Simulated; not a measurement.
Mg2TeSe:
```
Mg2TeSe
1.0
    2.18493     1.26147     7.15843
   -2.18493     1.26147     7.15843
    0.00000    -2.52294     7.15843
Mg Te Se
2 1 1
Direct
  0.00619   0.00619   0.00619
  0.49347   0.49347   0.49347
  0.87659   0.87659   0.87659
  0.37376   0.37376   0.37376
```

Relaxed with PBEsol. Special points in fractions of this cell's reciprocal vectors: Γ (0.000, 0.000, 0.000); T (0.500, 0.500, 0.500); H2 (0.813, 0.187, 0.500); H0 (0.500, -0.187, 0.187); L (0.500, 0.000, 0.000); S0 (0.344, -0.344, 0.000); S2 (0.656, 0.000, 0.344); F (0.500, 0.000, 0.500).

Q: List the band energies nearest the valence-band maximum at these points for DFT-PBEsol with PAW potentials.

A: In eV from the valence-band maximum; about four levels below and three above (degenerate sets whole), none deeper than 8.9 eV; points with the same levels are listed once.

```csv
k,below,above
Γ,-1.25 -1.25 -0.50 0.00 0.00,1.67 3.53 5.68 5.68
T,-1.23 -1.23 -0.05 -0.05,2.82 3.84 5.44
H2,-2.58 -2.09 -1.46 -1.16,3.62 3.80 5.21
L,-2.14 -1.75 -1.73 -0.80,3.39 3.75 4.93
S0,-2.68 -2.09 -1.49 -1.17,3.50 4.28 4.89
F,-1.83 -1.67 -0.83 -0.62,2.43 3.20 3.65
```

Space group R3m. The workflow started from a Materials Project entry (that database holds measured and hypothetical structures alike); the Crystallography Open Database copy checked does not list it. Whether it is the stable phase at ambient conditions was not checked. The cell was relaxed with PBEsol under the symmetry of its start; its stability against distortions is not shown here. Spin–orbit coupling is left out wherever it is not named.

Potentials: the later of the program's two PAW sets.
